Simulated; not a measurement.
B2O3:
```xyz
15
Lattice="4.4049 0.0000 0.0000 -2.2025 3.8148 0.0000 0.0000 0.0000 8.8963" Properties=species:S:1:pos:R:3 pbc="T T T"
B      2.1431     2.2697     6.9042
B      1.3677     0.7211     0.9734
B      3.0965     0.8239     3.9388
B      0.8941     2.9909     1.9920
B     -0.0593     1.5450     7.9229
B     -0.8348     3.0936     4.9575
O     -0.6407     2.0230     4.1146
O      0.7708     2.2484     7.0800
O     -0.1301     3.3581     1.1492
O      2.0723     0.4567     4.7816
O      1.5618     1.7917     1.8162
O      2.9733     1.5664     7.7471
O     -1.7991     3.1162     5.9308
O      0.4033     0.6986     0.0000
O      3.5982     0.0000     2.9654
```

This is the PBE-relaxed structure. Cartesian axes are those of the cell as given.

All from PBE in a plane-wave PAW code, unless another level is named. Estimate the smallest direct gap on the standard path.

6.48 eV.

And the band gap?

6.29 eV (indirect).

Predict the formation energy from the elements (no fitted shifts).

-2.35 eV/atom.

And the valence-band maximum?

off the standard path, at k = (0.000, 0.438, 0.479).

Give the conduction-band minimum.

on the Γ–A line, 94 % of the way from Γ (2 equivalent valleys).

Space group P3_121. The workflow started from a Materials Project entry (that database holds measured and hypothetical structures alike); the Crystallography Open Database files this formula in space group No. 152, but the cells were not matched. Its standing as an ambient phase is unchecked. The cell was relaxed with PBE under the symmetry of its start; its stability against distortions is not shown here. The references are the lowest solids computed at this level, not always the standard phases (solids in place of the gases).

Potentials: the later of the program's two PAW sets.
